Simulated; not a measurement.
**Computed properties of AlRu$_{2}$C**

AlRu₂C:
```
AlRu2C
1.0
    2.87843     0.00000     0.00000
   -1.43921     2.49279     0.00000
    0.00000     0.00000    13.35352
Al Ru C
2 4 2
Cartesian
  1.43921   0.83093   3.33838
  0.00000   1.66186  10.01514
  0.00000   1.66186   5.39615
  1.43921   0.83093   7.95737
  1.43921   0.83093  12.07291
  0.00000   1.66186   1.28061
  0.00000   0.00000   6.67676
  0.00000   0.00000   0.00000
```

Space group P6_3/mmc (No. 194); conventional cell a = b = 2.878 Å, c = 13.354 Å, α = β = 90.00°, γ = 120.00°.

Method: the unnamed program at the r²SCAN level (PAW). Geometry: relaxed at this level of theory. Other levels are named where they apply.

**Cell and energy**

```yaml
volume_per_atom: 11.98 Å³
density: 8.36 g/cm³
Formation energy from the elements (no fitted shifts): 0.037 eV/atom
```

**Electronic structure**

```yaml
electronic_character: metallic (no gap)
Density of states at the Fermi level: 0.69 states/eV per atom (mean over ±0.08 eV)
Gap with spin–orbit coupling: none (metallic)
```

**Mechanics**

```yaml
Elastic constants (relaxed ions, GPa): C11 = 304, C12 = 151, C13 = 192, C33 = 455, C44 = 70.2
mechanical_stability: stable (all eigenvalues of C positive)
hill_bulk_and_shear_moduli: 230 and 77.5 GPa
Young's modulus: 209 GPa
Poisson's ratio: 0.35
debye_temperature_from_the_elastic_constants: 445 K
```

The start of the workflow was typed in or built on a structure type; neither database checked (COD, Materials Project) lists it. Whether it is the stable phase at ambient conditions was not checked. The r²SCAN relaxation kept the symmetry of its start; whether a distortion lowers the energy is not shown. The run is not spin-polarised. As this level gives no gap, shear constants depend on the k-mesh and smearing (Fermi–Dirac, 0.1 eV here). On the denser mesh and wider smearing of the elastic run this cell carries a stress of 0.3 GPa. The references are the lowest solids computed at this level, not always the standard phases. Scalar-relativistic: spin–orbit coupling is off unless named, which matters more the heavier the elements.

Potentials: the later of the program's two PAW sets.
